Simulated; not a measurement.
K2PdBr4 in space group P4/mmm (No. 123; K on 2e, Pd on 1a, Br on 4j) at seven volumes, PBEsol (plane waves, PAW), shape and atoms relaxed at each. One row is withheld.

```csv
V (Å³/atom),P (GPa),gap on the k-mesh (eV)
30.095,1.49,1.03
31.087,0.87,1.09
32.079,?,?
33.071,0.00,1.18
34.064,-0.34,1.22
35.056,-0.63,1.25
36.048,-0.82,1.29
```

Question: Fit the shown pressures and predict the withheld one.

Answer: P = (3/2)B₀(x^(7/2) − x^(5/2))[1 + (3/4)(B′ − 4)(x − 1)] with x = (V₀/V)^(2/3). Least squares on the six rows gives V₀ = 33.033 Å³/atom, B₀ = 12.2 GPa, B′ = 5.76. At V = 32.079, x = 1.0197 and P = 0.39 GPa. The run itself gave 0.40 GPa.

Question: Do the same for the gap.

Answer: A parabola in y = ln(V/V₀) gives E_g = 1.18 + (1.4)y + (-2)y² eV; at y = -0.0293 that is 1.14 eV. The run gave 1.14 eV.

The workflow started from a Materials Project entry (that database holds measured and hypothetical structures alike); the Crystallography Open Database files this formula in space group No. 123, but the cells were not matched. Whether it is the stable phase at ambient conditions was not checked. Symmetry was held in the PBEsol relaxation; its stability against distortions is not shown here. The run is not spin-polarised. Scalar-relativistic: spin–orbit coupling is off unless named, which matters more the heavier the elements.

Potentials: the later of the program's two PAW sets.
